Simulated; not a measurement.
BeSnN$_{2}$:
```
BeSnN2
1.0
    1.64552     0.95004     5.25472
   -1.64552     0.95004     5.25472
    0.00000    -1.90008     5.25472
Sn Be N
1 1 2
Direct
  0.50000   0.50000   0.50000
  0.00000   0.00000   0.00000
  0.90299   0.90299   0.90299
  0.09701   0.09701   0.09701
```

This is the PBEsol-relaxed structure.

### Question
All from the unnamed program at the PBEsol level (PAW), unless another level is named. Estimate the band gap.

### Answer
1.32 eV (indirect).

### Question
Next, the formation energy from the elements (no fitted shifts)?

### Answer
-0.18 eV/atom.

### Question
Give the weight of the valence-edge state by species (Voronoi cells).

### Answer
N 91 %, Sn 6 %, Be 3 %.

Space group R-3m. The start of the workflow was typed in or built on a structure type; neither database checked (COD, Materials Project) lists it. Its standing as an ambient phase is unchecked. The cell was relaxed with PBEsol under the symmetry of its start; of distortions, only those at the zone centre were tested. The references are the lowest solids computed at this level, not always the standard phases (solids in place of the gases). Spin–orbit coupling is left out wherever it is not named.

Potentials: the earlier of the program's two PAW sets. The files were generated under PBE; for other functionals the program regenerates the frozen cores, and for LDA and PBEsol the local potential too.
